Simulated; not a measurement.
B4C in space group R-3m (No. 166; B on 18h, B on 18h, C on 6c, C on 3b) at seven volumes, plane-wave PAW PBEsol, shape and atoms relaxed at each. One row is withheld.

```csv
V (Å³/atom),P (GPa),gap on the k-mesh (eV)
6.663,25.99,1.42
6.883,16.11,1.44
7.103,7.51,1.46
7.322,0.00,1.47
7.542,?,?
7.762,-12.22,1.51
7.981,-17.16,1.52
```

Fit the shown pressures and predict the withheld one.

P = (3/2)B₀(x^(7/2) − x^(5/2))[1 + (3/4)(B′ − 4)(x − 1)] with x = (V₀/V)^(2/3). Least squares on the six rows gives V₀ = 7.323 Å³/atom, B₀ = 233 GPa, B′ = 3.57. At V = 7.542, x = 0.9805 and P = -6.51 GPa. The run itself gave -6.53 GPa.

Do the same for the gap.

A parabola in y = ln(V/V₀) gives E_g = 1.47 + (0.6)y + (0)y² eV; at y = 0.0295 that is 1.49 eV. The run gave 1.49 eV.

The workflow started from a Materials Project entry (that database holds measured and hypothetical structures alike); the Crystallography Open Database copy checked does not list it. It is an idealised ordering, B₁₂ icosahedra linked by C–C–C chains; real boron carbide at this composition favours B₁₁C icosahedra with C–B–C chains. The cell was relaxed with PBEsol under the symmetry of its start; phonons on a q-mesh show no instability.

Potentials: the later of the program's two PAW sets.
